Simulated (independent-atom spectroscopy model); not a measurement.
## X-ray reflectivity of Cu / Si

Model calculation of the specular X-ray reflectivity by Parratt recursion with Névot-Croce roughness and Henke factors; no beam divergence or background; θ is the grazing angle of incidence, not 2θ. Photon energy 8047.8 eV; layers from the top.

```
layer  density (g/cm³)  thickness (nm)  roughness of its top (nm)
   Cu             7.78            21.1                       0.82
   Si             2.33       substrate                       0.24
```

(θ (°), log₁₀ R): (0.100, -0.01), (0.150, -0.01), (0.200, -0.01), (0.250, -0.02), (0.300, -0.03), (0.350, -0.07), (0.400, -0.48), (0.450, -1.12), (0.500, -1.08), (0.550, -2.44), (0.600, -1.81), (0.650, -1.72), (0.700, -2.46), (0.750, -2.97), (0.800, -2.27), (0.850, -2.45), (0.900, -3.65), (0.950, -3.18), (1.000, -2.77), (1.050, -3.04), (1.100, -4.36), (1.150, -3.54), (1.200, -3.22), (1.250, -3.50), (1.300, -4.46), (1.350, -3.91), (1.400, -3.63), (1.450, -3.86), (1.500, -4.50), (1.550, -4.23), (1.600, -4.00), (1.650, -4.17), (1.700, -4.59), (1.750, -4.50), (1.800, -4.32), (1.850, -4.44), (1.900, -4.72), (1.950, -4.72), (2.000, -4.61), (2.050, -4.69), (2.100, -4.87), (2.150, -4.92), (2.200, -4.87), (2.250, -4.91), (2.300, -5.04), (2.350, -5.10), (2.400, -5.09), (2.450, -5.13), (2.500, -5.22), (2.550, -5.28)

The reflectivity stays below one half from 0.4° on. Away from its ends the grid shows 10 minima deeper than 0.02 in log₁₀ R, and log₁₀ R is -5.3 at 2.55°.
